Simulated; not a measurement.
Input:

AlCu (space group C2/m)

```xyz
10
Lattice="4.0618 0.0000 0.0000 -2.0284 5.9694 0.0000 -2.0291 -2.0594 5.6131" Properties=species:S:1:pos:R:3 pbc="T T T"
Al    -2.0288     1.9550     2.8066
Al     0.0028     3.9660     3.0308
Al     0.0014    -0.0560     2.5823
Al     0.0020     4.5296     0.0288
Al     0.0022    -0.6196     5.5843
Cu     0.0000     0.0000     0.0000
Cu    -2.0284     0.0859     4.2714
Cu     2.0326     3.8241     1.3417
Cu     0.0009     2.1958     1.2755
Cu     0.0034     1.7142     4.3376
```

E(V) scan at fixed shape, V₀ the volume above. The atoms relax within the cell's symmetry.

All values below come from PBEsol (plane waves to 420 eV, PAW, scalar-relativistic). k mesh 12×7×7 (Γ-centred), Fermi-Dirac smearing 0.05 eV. The energy includes the smearing's −TS. Compression counts positive. With the shape held, the modulus is that of even scaling; a crystal free to change shape is softer. AlCu is run without spin polarisation. AlCu was relaxed with its symmetry unable to fall. The relaxation of AlCu began in P-1 and ended in this group. The zero of ΔE is the relaxed starting cell.

The scan covers V/V₀ from 0.940 to 1.060 in 11 points.

Question: What is the fitted pressure derivative B₀′?

Answer: 4.6.

Question: What bulk modulus at fixed cell shape B₀ follows from a third-order Birch-Murnaghan fit?

Answer: 126 GPa.

(Under strain, the slope of the energy per volume gives the stress and its curvature an elastic modulus.)
